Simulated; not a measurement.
Given:

MgCu₂SiS₄:
```yaml
crystal:
  lattice:
    - [7.51859, 0.00000, 0.00000]
    - [0.00000, 6.34632, 0.00000]
    - [0.00000, 0.00000, 6.13192]
  atoms:
    - { symbol: Mg, position: [0.50000, 0.65626, 0.99686] }
    - { symbol: Mg, position: [0.00000, 0.34374, 0.49686] }
    - { symbol: Si, position: [0.50000, 0.32122, 0.49895] }
    - { symbol: Si, position: [0.00000, 0.67878, 0.99895] }
    - { symbol: Cu, position: [0.75205, 0.17779, 0.00691] }
    - { symbol: Cu, position: [0.74795, 0.82221, 0.50691] }
    - { symbol: Cu, position: [0.24795, 0.17779, 0.00691] }
    - { symbol: Cu, position: [0.25205, 0.82221, 0.50691] }
    - { symbol: S, position: [0.72888, 0.15909, 0.37409] }
    - { symbol: S, position: [0.77112, 0.84091, 0.87409] }
    - { symbol: S, position: [0.27112, 0.15909, 0.37409] }
    - { symbol: S, position: [0.22888, 0.84091, 0.87409] }
    - { symbol: S, position: [0.50000, 0.30067, 0.84871] }
    - { symbol: S, position: [0.00000, 0.69933, 0.34871] }
    - { symbol: S, position: [0.50000, 0.64507, 0.39840] }
    - { symbol: S, position: [0.00000, 0.35493, 0.89840] }
```

This is the PBEsol-relaxed structure.

**Question.** All from PBEsol in a plane-wave PAW code, unless another level is named. Predict the Bader charges.

**Answer.** Mg +1.63, Si +2.47, Cu +0.45, S -1.26 to -1.24 e.

Space group Pmn2_1. The first step of the workflow began from a Materials Project structure, measured or hypothetical; the Crystallography Open Database files this formula in space group No. 31, but the cells were not matched. Whether it is the stable phase at ambient conditions was not checked. Symmetry was held in the PBEsol relaxation; its stability against distortions is not shown here. No spin polarisation was allowed.

Potentials: the later of the program's two PAW sets.
